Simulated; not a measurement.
SrHfO3:
```
CELL_PARAMETERS angstrom
      4.10580     0.00000     0.00000
      0.00000     4.10580     0.00000
      0.00000     0.00000     4.10580
ATOMIC_POSITIONS crystal
  Sr 0.50000 0.50000 0.50000
  Hf 0.00000 0.00000 0.00000
  O  0.00000 0.50000 0.00000
  O  0.50000 0.00000 0.00000
  O  0.00000 0.00000 0.50000
```

Relaxed with PBEsol. Special points in fractions of this cell's reciprocal vectors: Γ (0.000, 0.000, 0.000); X (0.000, 0.500, 0.000); M (0.500, 0.500, 0.000); R (0.500, 0.500, 0.500).

Question: List the band energies nearest the valence-band maximum at these points for PBEsol in a plane-wave PAW code.

Answer: In eV from the valence-band maximum; about four levels below and three above (degenerate sets whole), none deeper than 8.9 eV; points with the same levels are listed once.

| k | below | above |
|---|---|---|
| Γ | -0.98 -0.98 -0.98 -0.18 -0.18 -0.18 | 3.72 3.72 3.72 |
| X | -2.03 -2.03 -1.65 -0.38 -0.38 | 4.30 6.48 6.62 6.62 |
| M | -1.41 -1.41 -0.85 -0.07 | 6.54 6.54 6.75 |
| R | -3.53 -3.53 -3.53 0.00 0.00 0.00 | 6.20 6.20 6.20 |

Space group Pm-3m (cubic perovskite). The first step of the workflow began from a Materials Project structure, measured or hypothetical; the Crystallography Open Database files this formula in space group No. 221, but the cells were not matched. Its standing as an ambient phase is unchecked. Symmetry was held in the PBEsol relaxation; whether a distortion lowers the energy is not shown. The run is not spin-polarised. Scalar-relativistic: spin–orbit coupling is off unless named, which matters more the heavier the elements.

Potentials: the later of the program's two PAW sets.
